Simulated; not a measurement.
NaVN₂: a ladder of calculations

Cell of run 1: a computed structure from the Materials Project (it need not be an observed phase).

```
Na V N
1.0
     2.90845   -5.89170    0.00000
     2.90845    5.89170    0.00000
     0.00000    0.00000    6.80068
Na V N
4 4 8
Direct
  0.32315 0.67685 0.07052
  0.67685 0.32315 0.92948
  0.17685 0.82315 0.57052
  0.82315 0.17685 0.42948
  0.07078 0.92922 0.14396
  0.92922 0.07078 0.85604
  0.42922 0.57078 0.64396
  0.57078 0.42922 0.35604
  0.41797 0.58203 0.38146
  0.58203 0.41797 0.61854
  0.08203 0.91797 0.88146
  0.91797 0.08203 0.11854
  0.88795 0.61205 0.25000
  0.61205 0.88795 0.75000
  0.11205 0.38795 0.75000
  0.38795 0.11205 0.25000
```

Atom numbers follow the list; atoms alike are taken as one site, whose name carries the number of the first.

Relaxed positions (PBE, cell held):

```
CELL_PARAMETERS angstrom
2.90845 -5.89170 0.00000
2.90845 5.89170 0.00000
0.00000 0.00000 6.80068
ATOMIC_POSITIONS crystal
Na 0.32344 0.67656 0.07124
Na 0.67656 0.32344 0.92876
Na 0.17656 0.82344 0.57124
Na 0.82344 0.17656 0.42876
V 0.07069 0.92931 0.14416
V 0.92931 0.07069 0.85584
V 0.42931 0.57069 0.64416
V 0.57069 0.42931 0.35584
N 0.41790 0.58210 0.38201
N 0.58210 0.41790 0.61799
N 0.08210 0.91790 0.88201
N 0.91790 0.08210 0.11799
N 0.88814 0.61186 0.25000
N 0.61186 0.88814 0.75000
N 0.11186 0.38814 0.75000
N 0.38814 0.11186 0.25000
```

All runs are DFT with the program (plane waves and PAW, scalar-relativistic unless spin–orbit coupling is named, Γ-centred meshes, Fermi–Dirac smearing where given) in this cell.

Run 1: PBE, atoms as given; 420 eV, 6×6×4 k-points, smearing 0.02 eV.
Run 2: PBE, atoms relaxed; 420 eV, 6×6×4 k-points, smearing 0.02 eV.
Run 3: r2SCAN, at the relaxed atoms; 500 eV, 6×6×4 k-points, smearing 0.02 eV.

| run | Na V_zz (η) | V V_zz (η) | N9 V_zz (η) | N13 V_zz (η) |
| --- | --- | --- | --- | --- |
| 1 | -1.29 (0.25) | 6.89 (0.96) | -0.42 (0.31) | -2.12 (0.19) |
| 2 | ? | ? | ? | ? |
| 3 | -1.38 (0.26) | 6.73 (0.99) | -0.44 (0.20) | -2.08 (0.14) |

V_zz in 10²¹ V/m².

Q: Estimate the row of run 2.

A: Na: -1.29 (0.24); V: 6.88 (0.98); N9: -0.43 (0.34); N13: -2.12 (0.19). It lies nearest to run 1, from whose tensors on these sites it differs by 0.06 at most (largest principal value of the difference, on V). Taken one at a time, the functional (r2SCAN with its higher cutoff) moves the tensors on these sites by up to 0.18 (largest principal value of the change, on N9), the positions of the atoms (as given or relaxed) by 0.06 (V). On N9 V_xx and V_yy change places between runs (or their axes turn by over 50°), so η hides a larger change.

In run 3 the atoms aren't at the calculated equilibrium (largest force 0.30 eV/Å).

Timing: 3 timed runs behind this (inputs of 16 atoms) took 21 to 40 s of wall time each, on one thread of AMD EPYC 9R45 (Zen 5). Launch command: `dft run input.yaml --threads 1 --pin off --max-ram 2560MiB --backend cpu --events-out ev --progress --plain --runs-dir out`. The hosts were shared, so the times are rough. The program was a development build.
